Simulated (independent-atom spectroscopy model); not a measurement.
Computed as the mass-weighted sum of elemental attenuation coefficients from the Elam tables. Densities come from database cells, mostly DFT-relaxed, and some compounds are hypothetical. Photon energy 5 keV.

Problem. Order these materials by μ/ρ (cm²/g), smallest first.
A. La₁₂InCo₆ (6.766 g/cm³)
B. LaReN₃ (9.876 g/cm³)
C. Hf₉GeMo₄ (12.224 g/cm³)
D. Mn₃Fe (6.848 g/cm³)
E. Y₂In (5.731 g/cm³)
F. Nd₂Ga₉Co₃ (8.101 g/cm³)

Solution. D (125.9), F (235.9), A (270.6), B (393.2), C (508.3), E (588.0).
